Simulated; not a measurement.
# Property card for HfSiO₄

HfSiO$_{4}$:
```xyz
12
Lattice="-3.3233 3.3233 3.0074 3.3233 -3.3233 3.0074 3.3233 3.3233 -3.0074" Properties=species:S:1:pos:R:3 pbc="T T T"
Hf     0.0000     0.0000     0.0000
Hf     0.0000     3.3233     1.5037
Si     3.3233     0.0000     1.5037
Si     0.0000     0.0000     3.0074
O      3.3233     2.0991    -1.0892
O      4.5474     0.0000     0.4145
O      0.0000     1.2242     1.9182
O      2.0991     0.0000     0.4145
O      3.3233     1.2242     2.5929
O      1.2242     0.0000     4.0966
O      3.3233    -1.2242     2.5929
O      2.0991     3.3233     1.0892
```

Space group I4_1/amd (No. 141); conventional cell a = b = 6.6465 Å, c = 6.0147 Å, α = β = γ = 90.00°.

Method: plane-wave PAW PBE. The cell and atoms are relaxed at this level. Other levels are named where they apply.

**Cell and energy**

```json
{
 "volume_per_atom": "11.07 Å³",
 "density": "6.76 g/cm³",
 "Formation energy from the elements (no fitted shifts)": "-3.12 eV/atom"
}
```

**Electronic structure**

```json
{
 "band_gap": "5.31 eV (indirect)",
 "valence_band_maximum": "on the Γ–Z line, 14 % of the way from Γ",
 "conduction_band_minimum": "off the standard path, at k = (0.229, 0.229, 0.208) in fractions of the reciprocal vectors",
 "smallest_direct_gap_on_the_standard_path": "5.64 eV"
}
```

The PBE relaxation kept the symmetry of its start. No spin polarisation was allowed. The references are the lowest solids computed at this level, not always the standard phases (solids in place of the gases). Scalar-relativistic: spin–orbit coupling is off unless named, which matters more the heavier the elements.

Potentials: the earlier of the program's two PAW sets.
